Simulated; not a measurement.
The start is a generated cell, SnO2 built in the polar-ZrO2 structure type. Cell shape, volume and atoms are optimised at zero target pressure with PBEsol (plane waves to 420 eV, PAW, scalar-relativistic). First-step values are on the input's coarse k-mesh.

Input (later rounds restart from its end on a renewed k-mesh):
Input:
```yaml
crystal:
  lattice:
    - [5.274001, 0, 0]
    - [0, 5.08149, 0]
    - [0, 0, 5.090514]
  atoms:
    - { symbol: Sn, position: [0.03, 0.267, 0.25] }
    - { symbol: Sn, position: [0.97, 0.733, 0.75] }
    - { symbol: Sn, position: [0.53, 0.733, 0.25] }
    - { symbol: Sn, position: [0.47, 0.267, 0.75] }
    - { symbol: O, position: [0.361, 0.068, 0.106] }
    - { symbol: O, position: [0.639, 0.932, 0.606] }
    - { symbol: O, position: [0.861, 0.932, 0.106] }
    - { symbol: O, position: [0.139, 0.068, 0.606] }
    - { symbol: O, position: [0.229, 0.537, 0] }
    - { symbol: O, position: [0.771, 0.463, 0.5] }
    - { symbol: O, position: [0.729, 0.463, 0] }
    - { symbol: O, position: [0.271, 0.537, 0.5] }
basis: { ecutwfc: 420, ecutrho_ratio: 4, xc_grid: 2, fft_grid_basis: typed }
kpoints: { mp_grid: { grid: [4, 4, 4] } }
hamiltonian:
  xc: pbesol
  dispersion: none
  pseudopotentials: { paw: { folder: ./paw }, kind: paw }
scf: { occupations: { method: fermi_dirac, width: 0.05 } }
relax: { f_tol: 0.01, max_steps: 100, cell: { stress_tol: 0.02 } }
output: { forces: true, stress: true }
```

Task: How large is the pressure on the unrelaxed cell, and of which sign?

Result: -4.7 GPa (negative: the cell is under tension).

Task: What symmetry does the relaxed structure have?

Result: The space group goes from Pca2₁ (No. 29) to Pbcn (No. 60), with 12 atoms in the primitive cell.

Task: How does the volume change?

Result: +4.9 %, from 11.37 to 11.92 Å³/atom.

Task: How do the shortest distances between atoms change?

Result: The closest pairs of elements (up to four, under 3.6 Å), start → end: O–Sn 2.06 → 2.04 Å; O–O 2.54 → 2.63 Å; Sn–Sn 3.44 → 3.25 Å.

Task: Give the final cell and atomic positions.

Result: 
```cif
data_O8Sn4
_chemical_formula_sum 'Sn4 O8'
_space_group_name_H-M_alt 'Pbcn'
_space_group_IT_number 60
_space_group_name_Hall '-P 2n 2ab'
_cell_length_a 4.74272
_cell_length_b 5.74973
_cell_length_c 5.24753
_cell_angle_alpha 90.000
_cell_angle_beta 90.000
_cell_angle_gamma 90.000
loop_
_atom_site_label
_atom_site_type_symbol
_atom_site_symmetry_multiplicity
_atom_site_Wyckoff_symbol
_atom_site_fract_x
_atom_site_fract_y
_atom_site_fract_z
_atom_site_occupancy
Sn1 Sn 4 c 0.00000 0.66643 0.25000 1
O1 O 8 d 0.23085 0.39444 0.42228 1
```

Final values are on a 6×5×5 k-mesh of the relaxed cell. No spin polarisation in the result.

The run could not lose the symmetry of its start.

The first start was generated by placing the elements on the sites of a structure type. Materials Project lists a structure of SnO2 in the same space group, Pbcn (No. 60); the sites were not compared with it, nor with measured phases. Known forms of SnO2 include space group No. 136.
